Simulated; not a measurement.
In₂Se₃:
```yaml
crystal:
  lattice:
    - [3.88477, 0.00000, 0.00000]
    - [-1.94239, 3.36431, 0.00000]
    - [0.00000, 0.00000, 9.07953]
  atoms:
    - { symbol: In, position: [0.00000, 0.00000, 0.41643] }
    - { symbol: In, position: [0.00000, 0.00000, 0.83585] }
    - { symbol: Se, position: [0.66667, 0.33333, 0.61534] }
    - { symbol: Se, position: [0.33333, 0.66667, 0.26312] }
    - { symbol: Se, position: [0.66667, 0.33333, 0.99425] }
```

Relaxed with LDA. Special points in fractions of this cell's reciprocal vectors: Γ (0.000, 0.000, 0.000); M (0.500, 0.000, 0.000); K (0.333, 0.333, 0.000); A (0.000, 0.000, 0.500); L (0.500, 0.000, 0.500); H (0.333, 0.333, 0.500).

### Question
List the band energies nearest the Fermi level at these points for LDA in a plane-wave PAW code.

### Answer
In eV from the Fermi level; about four levels below and three above (degenerate sets whole), none deeper than 8.9 eV; points with the same levels are listed once.

```
k                    below                above
-  -----------------------  -------------------
Γ  -0.45 -0.31 -0.31 -0.05  2.80 3.12 5.14 5.14
M  -1.47 -1.12 -1.08 -0.13       1.81 2.96 3.93
K  -3.70 -1.90 -1.33 -0.85       0.57 2.36 2.60
A  -0.64 -0.64 -0.49 -0.49       1.34 1.93 3.33
L  -2.39 -2.24 -0.76 -0.52       0.53 1.46 3.35
H  -3.33 -2.66 -1.85 -0.48       0.03 3.50 3.59
```

Space group P3m1. The start of the workflow was typed in or built on a structure type; neither database checked (COD, Materials Project) lists it. COD files the formula under space group No. 160, 166, 169, 170. Its standing as an ambient phase is unchecked. Symmetry was held in the LDA relaxation; its stability against distortions is not shown here. The volume moved by -18 % from the start of the relaxation. A crystal of weakly bound layers computed without a dispersion correction: the cell and the soft elastic constants depend strongly on that. Spin–orbit coupling is left out wherever it is not named.

Potentials: the earlier of the program's two PAW sets. The files were generated under PBE; for other functionals the program regenerates the frozen cores, and for LDA and PBEsol the local potential too.
